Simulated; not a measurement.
Problem. AuBr in space group I4_1/amd (No. 141; Au on 8c, Br on 8e) is relaxed with r²SCAN in a plane-wave PAW code. What lattice parameters of the conventional cell result?

Solution. a = 7.160 Å, c = 9.198 Å.

Problem. Give the free coordinates with the occupied sites.

Solution. In one choice of origin and axes:

| atom | site | symmetry | x | y | z |
|---|---|---|---|---|---|
| Au | 8c | .2/m. | 0.0000 | 0.2500 | 0.1250 |
| Br | 8e | 2mm. | 0.0000 | 0.0000 | 0.3029 |

Problem. Is it a metal or does it have a gap at this level?

Solution. A gap of 2.37 eV, direct.

The workflow started from an entry of the Crystallography Open Database (COD), which files this formula under 2 space groups. Its standing as an ambient phase is unchecked. Symmetry was held in the r²SCAN relaxation; whether a distortion lowers the energy is not shown. Scalar-relativistic: spin–orbit coupling is off unless named, which matters more the heavier the elements.

Potentials: the later of the program's two PAW sets.
